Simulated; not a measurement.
## Formation energy of LaTl

```
CELL_PARAMETERS angstrom
3.99416 0.00000 0.00000
0.00000 3.99416 0.00000
0.00000 0.00000 3.99416
ATOMIC_POSITIONS crystal
La 0.00000 0.00000 0.00000
Tl 0.50000 0.50000 0.50000
```

The cell comes from a relaxation on PAW files under the same functional, begun from a database entry that needn't be the ground state.

Computed with an electronic-structure code; functional PBE, scalar-relativistic. Settings: a Γ-centred 11×11×11 k mesh, Fermi–Dirac smearing of 0.05 eV, no spin polarisation. Methods: LAPW: all electrons, basis error target 0.5 meV/atom; PAW: frozen-core files, cutoff 420 eV; crystal datasets: all electrons, by PAW datasets that the program makes for each cell.

The elements are taken as La dhcp, Tl hcp, each relaxed on PAW files under the same functional and computed by the same method as the compound; zero-point and thermal terms are left out.

Spin–orbit coupling is left out, which matters for the heavy atoms.

Problem. Give the formation energy by each method, with the residual pressure at this cell and the LAPW gap.

Solution. 

| method | ΔE(formation) (eV/atom) | P at this cell (GPa) | gap (eV) |
| --- | --- | --- | --- |
| LAPW | -0.422 | -0.02 | 0.00 |
| PAW | -0.422 | -0.04 | – |
| crystal datasets | -0.422 | -0.02 | – |

Problem. Give the LAPW value for one formula unit in kJ/mol.

Solution. -0.422 eV/atom × 2 atoms × 96.485 kJ/(mol·eV) = -81.4 kJ/mol, at zero temperature and without zero-point motion.

Timing: 3 timed runs behind this (inputs of 2 atoms) took 5.6 to 29 s of wall time each, on one thread of Arm Neoverse V2. Launch command: `dft run input.yaml --threads 1 --pin off --max-ram 2048MiB --backend cpu --events-out ev --progress --plain --runs-dir out`. The hosts were shared with other jobs. The program was a development build.
